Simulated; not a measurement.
**KTi4Zn2: a first pass over candidate cells**

Computed with DFT PBE, scalar-relativistic, plane waves, PAW. The screen uses 420 eV, coarse Γ-centred meshes (up to 0.6 Å⁻¹ on the start cell), Gaussian smearing of 0.2 eV, tolerances of 0.08 eV/Å and 0.8 GPa and 16 steps at most, with the symmetry of each start kept. No spin polarisation. Energies are free energies per atom, good to about 0.1 eV/atom between metallic cells, end volumes are rough, and groups of ends are read at 0.1 Å.

The candidates are structure types from databases with the species swapped, elements ordered on the sites of database types, cells proposed by chemical analogy and random cells on Wyckoff sites, with guessed sizes.

```tsv
#	made from	sites	V start (Å³/atom)
1	ordering on the PrB6 type (P4/mmm)	K 1a; Ti 4o; Zn 2h	17.5
2	Pr2ZnAs4 cell (P-4m2)	K 1b; Ti 2g, 1c, 1d; Zn 2g	17.0
3	random sites (P4mm)	K 1b; Ti 1b, 1b, 2c; Zn 2c	17.9
4	proposed by analogy (I4/mmm)	K 2a; Ti 8h; Zn 4d	16.8
5	random sites (P4/mmm)	K 1d; Ti 4j; Zn 2g	20.8
6	random sites (P-62m)	K 1b; Ti 3f, 1a; Zn 2c	20.8
7	proposed by analogy (Pmmm)	K 1d; Ti 1b, 1e, 2t; Zn 2q	22.2
8	ErTi2Ga4 cell (I4/mmm)	K 2a; Ti 8h; Zn 4d	16.7
9	proposed by analogy (P4mm)	K 1a; Ti 1a, 1b, 2c; Zn 2c	22.5
10	random sites (R-3m)	K 3a; Ti 9d, 3b; Zn 6c	20.5
11	random sites (P6/mmm)	K 1a; Ti 3f, 1b; Zn 2d	17.7
12	ordering on the HoCd2 type (P-6m2)	K 1a; Ti 2i, 1f, 1d; Zn 2h	17.5
13	random sites (P4/mmm)	K 1a; Ti 4n; Zn 1d, 1b	19.0
14	proposed by analogy (P4/mmm)	K 1b; Ti 4i; Zn 1a, 1c	22.2
15	random sites (F-43m)	K 4d; Ti 16e; Zn 4b, 4a	21.3
16	random sites (P6/mmm)	K 1b; Ti 3f, 1a; Zn 2c	21.5
17	random sites (P6/mmm)	K 1a; Ti 3g, 1b; Zn 2e	20.4
18	random sites (P4/mmm)	K 1a; Ti 4i; Zn 2h	21.0
19	ordering on the CaB6 type (P4/mmm)	K 1d; Ti 4l; Zn 2g	17.5
20	random sites (P4/mmm)	K 1b; Ti 4l; Zn 2h	21.3
21	random sites (P6/mmm)	K 1b; Ti 3f, 1a; Zn 2e	18.5
22	random sites (P6/mmm)	K 1a; Ti 2d, 2e; Zn 2c	19.2
23	random sites (P6/mmm)	K 1a; Ti 4h; Zn 2e	19.7
24	random sites (I4/mmm)	K 2b; Ti 8i; Zn 4e	20.4
```

Question: What does the screen give?

Answer: The lowest end has space group P4mm (No. 99) and 23.6 Å³/atom; only candidate 9 reaches it. The lowest start before relaxing, candidate 9, is that one. 2 other ends lie within 0.1 eV/atom of it, so the top isn't resolved yet.

| # | E start (eV/atom) | E end (eV/atom) | end group | V end (Å³/atom) | finished | same end as |
| --- | --- | --- | --- | --- | --- | --- |
| 9 | 0.19 | 0.00 | P4mm | 23.6 | yes | - |
| 2 | 0.90 | 0.02 | P-4m2 | 22.7 | yes | - |
| 7 | 0.19 | 0.07 | Pmmm | 22.9 | yes | - |
| 14 | 0.45 | 0.14 | P4/mmm | 22.6 | yes | - |
| 18 | 2.49 | 0.42 | P4/mmm | 21.4 | yes | - |
| 4 | 0.53 | 0.44 | I4/mmm | 19.3 | yes | - |
| 8 | 0.53 | 0.44 | I4/mmm | 19.1 | yes | 4 |
| 10 | 1.34 | 0.48 | R-3m | 20.4 | yes | - |
| 23 | 2.27 | 0.48 | P6/mmm | 23.3 | stopped early | - |
| 5 | 0.86 | 0.53 | P4/mmm | 24.9 | yes | - |
| 3 | 2.06 | 0.59 | P4mm | 23.5 | yes | - |
| 22 | 0.91 | 0.76 | P6/mmm | 23.5 | yes | - |
| 12 | 1.68 | 0.80 | P-6m2 | 26.8 | yes | - |
| 17 | 3.51 | 0.81 | P6/mmm | 39.2 | yes | - |
| 11 | 0.89 | 0.81 | P6/mmm | 18.0 | yes | - |
| 21 | 3.86 | 0.82 | P6/mmm | 39.4 | yes | 17 |
| 20 | 1.28 | 0.97 | P4/mmm | 29.7 | yes | - |
| 15 | 1.24 | 1.00 | F-43m | 27.6 | yes | - |
| 1 | 3.25 | 1.12 | P4/mmm | 30.7 | yes | - |
| 19 | 3.25 | 1.12 | P4/mmm | 30.7 | yes | 1 |
| 24 | 1.98 | 1.12 | I4/mmm | 24.9 | yes | - |
| 13 | 2.31 | 1.35 | P4/mmm | 29.8 | yes | - |
| 6 | 3.67 | 1.63 | P-62m | 44.5 | yes | - |
| 16 | 5.00 | 2.22 | P6/mmm | 50.0 | yes | - |

Energies count from the lowest end; groups are read at 0.1 Å. Cells stopped early, at the step cap or the time limit, are upper bounds. Ends are matched loosely, so a merged end can be a slightly distorted copy, and ends listed apart can be strained forms of one structure.

A magnetic state wasn't ruled out in cells without spin, among them Pmmm. The runs shown took about 17 CPU minutes on Intel(R) Xeon(R) 6975P-C (Granite Rapids), a shared host. Some candidate types were left out of the draw beforehand, so a known form may be missing.
